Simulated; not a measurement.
This cell of BaTiO$_{3}$ (tetragonal-perovskite type, space group P4mm) is off equilibrium:

```
CELL_PARAMETERS angstrom
      3.98546     0.00000     0.00000
      0.00000     3.98546     0.00000
      0.00000     0.00000     4.20133
ATOMIC_POSITIONS crystal
  Ti 0.50000 0.51218 0.45767
  Ba 0.00000 0.00017 0.94044
  O  0.50000 0.49326 0.88899
  O  0.50000 0.98160 0.40945
  O  0.00000 0.48729 0.40945
```

Calculation: PBE (plane waves to 420 eV, PAW, scalar-relativistic). k mesh 8×8×8 (Γ-centred), fixed occupations. Stress and pressure are positive under compression. BaTiO3 is run without spin polarisation. BaTiO3 was relaxed with its symmetry unable to fall.

### Question
What forces act on the atoms (eV/Å, Cartesian)?

### Answer
```
atom     Fx      Fy      Fz
----  -----  ------  ------
Ti1   0.000  -0.092  -0.070
Ba2   0.000   0.013  -0.009
O3    0.000  -0.015   0.086
O4    0.000   0.120  -0.008
O5    0.000  -0.026   0.001
```

### Question
Give the stress tensor in GPa and the pressure.

### Answer
```
   0.12     0.00     0.00
   0.00     2.10     0.61
   0.00     0.61     0.41
```
The pressure, a third of the trace, is 0.88 GPa.

(For displaced atoms, the force is minus the slope of the energy, and its curvature is a force constant, which sets phonon frequencies.)
